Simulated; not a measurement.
AlRu:
```
CELL_PARAMETERS angstrom
      0.00000     2.46492     2.46492
      2.46492     0.00000     2.46492
      2.46492     2.46492     0.00000
ATOMIC_POSITIONS crystal
  Ru 0.00000 0.00000 0.00000
  Al 0.50000 0.50000 0.50000
```

Relaxed with PBEsol. Special points in fractions of this cell's reciprocal vectors: Γ (0.000, 0.000, 0.000); X (0.500, 0.000, 0.500); U (0.625, 0.250, 0.625); K (0.375, 0.375, 0.750); L (0.500, 0.500, 0.500); W (0.500, 0.250, 0.750).

### Question
List the band energies nearest the Fermi level at these points for PBEsol with spin–orbit coupling (plane waves, PAW).

### Answer
In eV from the Fermi level; about four levels below and three above (degenerate sets whole), none deeper than 8.9 eV; points with the same levels are listed once.

```tsv
k	below	above
Γ	-1.70 -1.70 -1.70 -1.70	6.60 6.60 6.80 6.80 6.80 6.80
X	-2.51 -2.51 -0.98 -0.98	0.03 0.03 0.20 0.20
U	-1.89 -1.89 -0.18 -0.18	0.44 0.44 1.38 1.38
L	-0.35 -0.35 -0.28 -0.28	1.38 1.38 7.41 7.41
W	-3.26 -3.26 -2.45 -2.45	0.11 0.11 1.32 1.32
```

Space group Fm-3m (rock salt). The start of the workflow was typed in or built on a structure type; neither database checked (COD, Materials Project) lists it. COD files the formula under space group No. 221, so this cell is another polymorph or a model. Its standing as an ambient phase is unchecked. The PBEsol relaxation kept the symmetry of its start. At this level the phase is mechanically unstable. No spin polarisation was allowed. Its formation energy is positive at this level, so the cell may be metastable or incomplete.

Potentials: the earlier of the program's two PAW sets. The files were generated under PBE; for other functionals the program regenerates the frozen cores, and for LDA and PBEsol the local potential too.
